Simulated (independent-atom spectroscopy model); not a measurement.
Electron backscattering and penetration of CsRb₂YBr₆

Material: CsRb₂YBr₆, density 3.036 g/cm³ (from a DFT-relaxed cell). Monte Carlo simulation with 6000 electron tracks, free-atom Dirac elastic cross sections and the Joy-Luo stopping power; no straggling, secondaries or channelling.

Beam tilt 70° from the normal.

| beam (keV) | backscatter coefficient | mean exit energy / beam energy | depth holding 99 % of tracks (nm) | median deposition depth (nm) | radius holding 90 % of exits (nm) |
| --- | --- | --- | --- | --- | --- |
| 15 | 0.63 | 0.83 | 1700 | 420 | 1000 |
| 20 | 0.63 | 0.83 | 2800 | 680 | 1600 |
| 30 | 0.64 | 0.84 | 5400 | 1400 | 3100 |

Run: 1.5 s of CPU time on 1 thread of Intel(R) Xeon(R) Processor @ 2.60GHz (shared host), peak memory 0.87 GiB.
